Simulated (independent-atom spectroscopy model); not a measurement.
X-ray reflectivity of MoSe₂ / SiO₂

Model calculation of the specular X-ray reflectivity by Parratt recursion with Névot-Croce roughness and Henke factors; no beam divergence or background; θ is the grazing angle of incidence, not 2θ. Photon energy 17479.3 eV; layers from the top.

| layer | density (g/cm³) | thickness (nm) | roughness of its top (nm) |
| --- | --- | --- | --- |
| MoSe₂ | 6.64 | 2.98 | 0.43 |
| SiO₂ | 2.2 | substrate | 0.12 |

```
θ (°)  log₁₀ R
  0.1    -0.17
 0.15    -0.94
  0.2    -1.30
 0.25    -1.59
  0.3    -1.86
 0.35    -2.12
  0.4    -2.39
 0.45    -2.68
  0.5    -3.01
 0.55    -3.39
  0.6    -3.87
 0.65    -4.57
  0.7    -6.12
 0.75    -5.03
  0.8    -4.58
 0.85    -4.40
  0.9    -4.33
 0.95    -4.35
    1    -4.41
 1.05    -4.52
  1.1    -4.67
 1.15    -4.86
  1.2    -5.10
 1.25    -5.37
  1.3    -5.64
 1.35    -5.83
  1.4    -5.86
 1.45    -5.80
  1.5    -5.73
 1.55    -5.70
  1.6    -5.70
 1.65    -5.73
  1.7    -5.79
 1.75    -5.87
  1.8    -5.97
 1.85    -6.06
  1.9    -6.16
 1.95    -6.25
    2    -6.32
 2.05    -6.37
  2.1    -6.41
 2.15    -6.45
  2.2    -6.49
 2.25    -6.53
  2.3    -6.57
 2.35    -6.62
  2.4    -6.68
 2.45    -6.73
  2.5    -6.78
 2.55    -6.84
  2.6    -6.89
 2.65    -6.94
  2.7    -6.99
 2.75    -7.04
  2.8    -7.08
 2.85    -7.13
  2.9    -7.18
 2.95    -7.22
    3    -7.27
 3.05    -7.32
```

The reflectivity stays below one half from 0.15° on. Away from its ends the grid shows 2 minima deeper than 0.02 in log₁₀ R, and log₁₀ R is -7.3 at 3.05°.
